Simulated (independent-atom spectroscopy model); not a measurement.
## X-ray reflectivity of ZnSe / Si

Calculated: specular X-ray reflectivity by Parratt recursion with Névot-Croce roughness and Henke factors; no beam divergence or background; θ is the grazing angle of incidence, not 2θ. Photon energy 17479.3 eV; layers from the top.

```
layer  density (g/cm³)  thickness (nm)  roughness of its top (nm)
 ZnSe             4.92            12.6                       0.35
   Si             2.33       substrate                       0.96
```

| θ (°) | log₁₀ R |
| --- | --- |
| 0.09 | -0.04 |
| 0.13 | -0.24 |
| 0.17 | -0.86 |
| 0.21 | -2.13 |
| 0.25 | -1.98 |
| 0.29 | -2.15 |
| 0.33 | -2.79 |
| 0.37 | -3.08 |
| 0.41 | -2.94 |
| 0.45 | -3.16 |
| 0.49 | -3.60 |
| 0.53 | -3.70 |
| 0.57 | -3.68 |
| 0.61 | -3.87 |
| 0.65 | -4.14 |
| 0.69 | -4.22 |
| 0.73 | -4.27 |
| 0.77 | -4.43 |
| 0.81 | -4.60 |
| 0.85 | -4.70 |
| 0.89 | -4.79 |
| 0.93 | -4.91 |
| 0.97 | -5.04 |
| 1.01 | -5.15 |
| 1.05 | -5.25 |
| 1.09 | -5.36 |
| 1.13 | -5.47 |
| 1.17 | -5.58 |
| 1.21 | -5.68 |
| 1.25 | -5.79 |
| 1.29 | -5.90 |
| 1.33 | -6.01 |
| 1.37 | -6.11 |
| 1.41 | -6.22 |
| 1.45 | -6.33 |
| 1.49 | -6.43 |
| 1.53 | -6.54 |
| 1.57 | -6.65 |
| 1.61 | -6.76 |
| 1.65 | -6.87 |

The reflectivity stays below one half from 0.17° on. Away from its ends the grid shows 2 minima deeper than 0.02 in log₁₀ R, and log₁₀ R is -6.9 at 1.65°.
